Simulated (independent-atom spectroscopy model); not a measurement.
# X-ray reflectivity of Ti / Sn / GaAs

Model calculation of the specular X-ray reflectivity by Parratt recursion with Névot-Croce roughness and Henke factors; no beam divergence or background; θ is the grazing angle of incidence, not 2θ. Photon energy 8047.8 eV; layers from the top.

| layer | density (g/cm³) | thickness (nm) | roughness of its top (nm) |
| --- | --- | --- | --- |
| Ti | 4.15 | 5.11 | 0.73 |
| Sn | 6.68 | 9.34 | 0.74 |
| GaAs | 5.32 | substrate | 0.66 |

| θ (°) | log₁₀ R |
| --- | --- |
| 0.1 | -0.03 |
| 0.15 | -0.04 |
| 0.2 | -0.07 |
| 0.25 | -0.10 |
| 0.3 | -0.20 |
| 0.35 | -0.59 |
| 0.4 | -1.20 |
| 0.45 | -2.29 |
| 0.5 | -3.17 |
| 0.55 | -2.58 |
| 0.6 | -2.71 |
| 0.65 | -3.10 |
| 0.7 | -3.14 |
| 0.75 | -2.89 |
| 0.8 | -2.79 |
| 0.85 | -2.87 |
| 0.9 | -3.09 |
| 0.95 | -3.42 |
| 1 | -3.71 |
| 1.05 | -3.77 |
| 1.1 | -3.78 |
| 1.15 | -3.92 |
| 1.2 | -4.24 |
| 1.25 | -4.89 |
| 1.3 | -5.93 |
| 1.35 | -5.11 |
| 1.4 | -4.87 |
| 1.45 | -4.95 |
| 1.5 | -5.24 |
| 1.55 | -5.51 |
| 1.6 | -5.34 |
| 1.65 | -5.15 |
| 1.7 | -5.11 |
| 1.75 | -5.23 |
| 1.8 | -5.50 |
| 1.85 | -5.92 |
| 1.9 | -6.27 |
| 1.95 | -6.25 |
| 2 | -6.20 |
| 2.05 | -6.33 |
| 2.1 | -6.70 |
| 2.15 | -7.56 |
| 2.2 | -8.17 |
| 2.25 | -7.25 |
| 2.3 | -7.08 |
| 2.35 | -7.18 |
| 2.4 | -7.53 |
| 2.45 | -8.02 |
| 2.5 | -7.94 |
| 2.55 | -7.67 |
| 2.6 | -7.61 |
| 2.65 | -7.73 |
| 2.7 | -8.03 |
| 2.75 | -8.58 |

The reflectivity stays below one half from 0.35° on. Away from its ends the grid shows 7 minima deeper than 0.02 in log₁₀ R, and log₁₀ R is -8.6 at 2.75°.
